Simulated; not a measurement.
In LDA in a plane-wave PAW code, GaAs in the wurtzite structure (P6_3mc) relaxes to a = 3.948 Å, c = 6.510 Å. Ga has 4 nearest neighbours from 2.42 Å (tetrahedral); As has 4 nearest neighbours from 2.42 Å (tetrahedral). Its formation energy from the elements is -0.31 eV/atom, with no fitted shifts.

The Kohn–Sham gap is 0.50 eV (direct). The valence maximum lies at Γ and the conduction minimum at Γ. Electrons at the band edge weigh 0.033 mₑ (isotropic).

An equation-of-state fit gives a bulk modulus of 73.8 GPa. The relaxed-ion elastic constants in GPa are C11 = 141, C12 = 48.2, C13 = 31.2, C33 = 165, C44 = 36.6. The elastic constants imply a Debye temperature near 340 K. The phonon dispersion is stable (no imaginary branch). Without the LO–TO term the highest mode at Γ lies at 270 cm^-1.

The workflow started from a Materials Project entry (that database holds measured and hypothetical structures alike); the Crystallography Open Database copy checked does not list it. It is not the phase usual at ambient conditions (space group No. 216). Symmetry was held in the LDA relaxation. The references are the lowest solids computed at this level, not always the standard phases. Spin–orbit coupling is left out wherever it is not named.

Potentials: the earlier of the program's two PAW sets. The files were generated under PBE; for other functionals the program regenerates the frozen cores, and for LDA and PBEsol the local potential too.
